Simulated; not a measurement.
**Is this Si₅W stable against decomposition?**

Method: DFT PBE, scalar-relativistic, plane waves, PAW. Settings: cutoff 420 eV, Γ-centred meshes spaced at most about 0.3 Å⁻¹, and about 0.25 Å⁻¹ or finer for metals (2π included), Gaussian smearing. No spin polarisation.

The zero of energy is the elements' standard structures at the same level; no fitted shifts are applied.

All energies are static (0 K, no zero-point motion). Spin–orbit coupling, which can matter for W, is left out.

The competitors are the elements and 5 reference phases of this chemical system (from databases or known types: Si2W, Si2W3, Si3W5, SiW, SiW3), relaxed at the same level; other known phases may be missing.

The candidate was reached from: random cell.

```cif
data_structure
_symmetry_space_group_name_H-M 'P6/mmm'
_symmetry_Int_Tables_number 191
_cell_length_a 4.4722
_cell_length_b 4.4722
_cell_length_c 4.9775
_cell_angle_alpha 90.000
_cell_angle_beta 90.000
_cell_angle_gamma 120.000
_cell_volume 86.21
loop_
_atom_site_label
_atom_site_type_symbol
_atom_site_symmetry_multiplicity
_atom_site_Wyckoff_symbol
_atom_site_fract_x
_atom_site_fract_y
_atom_site_fract_z
_atom_site_occupancy
Si1 Si 4 h 0.33333 0.66667 0.75295 1
Si2 Si 1 b 0.00000 0.00000 0.50000 1
W1 W 1 a 0.00000 0.00000 0.00000 1
```

The lowest competing mixture at this composition:

| phase | space group | source | share of atoms | ΔE_f (eV/atom) |
| --- | --- | --- | --- | --- |
| Si | - | element | 0.5000 | -0.0007 |
| Si2W | I4/mmm (No. 139) | Materials Project | 0.5000 | -0.339 |

The lowest database cell of Si (-0.0007) lies slightly below the reference, hence the non-zero entry.

Problem. What are the hull's energy here, the candidate's formation energy and its margin?

Solution. The hull lies at -0.170 eV/atom, the weighted sum of the last column. The candidate has 0.382 eV/atom, which is 0.55 eV/atom above it. The candidate matches no cell in the subsets of the Crystallography Open Database and the Materials Project at hand. A phase this far over the hull is unlikely to be made. It holds Si–Si bonds in all directions (shortest 2.46 Å).
